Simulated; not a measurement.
InP in space group Pm-3n (No. 223; In on 6c, P on 6d) under volume change, plane-wave PAW r²SCAN, scaled uniformly.

```csv
V (Å³/atom),E − E(relaxed) (meV/atom),P (GPa),gap on the k-mesh (eV)
29.165,[?],[?],[?]
30.126,21.2,3.74,1.40
31.088,5.0,1.71,1.23
32.049,0.0,-0.01,1.07
33.010,[?],[?],[?]
33.972,17.1,-2.69,0.73
34.933,36.4,-3.72,0.56
```

Fill in the missing entries.


- 33.010, E − E(relaxed) (meV/atom): 4.5
- 33.010, P (GPa): -1.46
- 33.010, gap on the k-mesh (eV): 0.90
- 29.165, E − E(relaxed) (meV/atom): 50.6
- 29.165, P (GPa): 6.14
- 29.165, gap on the k-mesh (eV): 1.49

What does a third-order Birch–Murnaghan fit give for V₀, B₀ and B′?

V₀ = 32.05 Å³/atom, B₀ = 52.6 GPa, B′ = 4.6.

How does the gap respond to pressure near equilibrium?

dE_g/d ln V ≈ -5.4 eV, so dE_g/dP = −(dE_g/d ln V)/B₀ ≈ 100 meV/GPa (for the gap sampled on this mesh).

The start of the workflow was typed in or built on a structure type; neither database checked (COD, Materials Project) lists it. It is not the phase usual at ambient conditions (space group No. 216). Symmetry was held in the r²SCAN relaxation; its stability against distortions is not shown here. The volume moved by 28 % from the start of the relaxation. Scalar-relativistic: spin–orbit coupling is off unless named, which matters more the heavier the elements.

Potentials: the later of the program's two PAW sets.
